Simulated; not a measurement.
Monolayer MoAs₄Si₂ (MA2Z4 (prismatic core, outer Z over the empty site)-type, P-6m2 in the vacuum cell, 7 atoms) under equal strain ε along x and y, atoms relaxed, PBE in a plane-wave PAW code. Strained cells keep size and symmetry, so buckling is not allowed; words on stability below refer to the unstrained layer.

| ε (%) | tension xx (N/m) | gap on the k-mesh (eV) |
|---|---|---|
| -4 | -10.63 | 0.64 |
| -2 | ? | ? |
| 0 | 0.00 | 0.60 |
| 2 | 4.32 | 0.50 |
| 4 | 8.04 | 0.27 |

**Question.** Fit the shown tensions and predict the withheld one.

**Answer.** A parabola gives σ = -0.01 + 233.3ε + (-804)ε² N/m, whose slope estimates C11 + C12. At ε = -0.02 that is -5.00 N/m. The run itself gave -4.96 N/m.

**Question.** Do the same for the gap, with a straight line.

**Answer.** E_g = 0.52 + (-4.24)ε eV gives 0.60 eV. The run gave 0.71 eV, so a line does not hold over the range.

The layer was typed in or built on a layer type; whether it exists free-standing was not checked. The cell was relaxed with PBE under the symmetry of its start; whether a distortion lowers the energy is not shown. The run is not spin-polarised. Spin–orbit coupling is left out wherever it is not named.

Potentials: the earlier of the program's two PAW sets.
